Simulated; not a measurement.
**Ti: structures and their energies**

9 relaxations of Ti ended in 4 distinct structures. These are PBEsol (plane waves to 420 eV, PAW, scalar-relativistic) values and carry that method's errors.

| # | space group | Pearson | type | E − E(lowest) (eV/atom) | V (Å³/atom) | coordination | runs ending here |
|---|---|---|---|---|---|---|---|
| 1 | P6/mmm | hP3 | ω-Ti | 0.00 | 16.47 | – | 1 |
| 2 | P6₃/mmc | hP2 | hcp (Mg type) | 0.01 | 16.73 | Ti 12 (anticuboctahedral) | 5 |
| 3 | Fm-3m | cF4 | fcc (Cu type) | 0.07 | 16.68 | Ti 12 (cuboctahedral) | 1 |
| 4 | Fd-3m | cF8 | diamond type | 2.41 | 21.01 | Ti 4 (tetrahedral) | 2 |

Coordination numbers (neighbours up to the widest gap in distance over summed covalent radii, below 1.35; n+m marks a second, longer set). All are gapless at this level. P6/mmm, hP3 is the lowest of the structures calculated here.

Space group P6/mmm (No. 191); a = b = 4.514 Å, c = 2.799 Å, α = β = 90.00°, γ = 120.00°

```
atom  site  symmetry       x       y       z
----  ----  --------  ------  ------  ------
Ti      2d      -6m2  0.3333  0.6667  0.5000
Ti      1a     6/mmm  0.0000  0.0000  0.0000
```

Each run could gain symmetry but not lose that of its start, so entries can be saddle points. From databases, or of a type measured for this composition: P6₃/mmc, hP2, hcp (Mg type); Fm-3m, cF4, fcc (Cu type); P6/mmm, hP3 is the ω phase of titanium, known from high-pressure experiments; the diamond-type cell is hypothetical. The form found at ambient conditions, P6₃/mmc, hP2, hcp (Mg type), lies 0.01 eV/atom above the ω phase at this level. Static energies at zero pressure. No spin polarisation in the result. A magnetic state may lie lower.
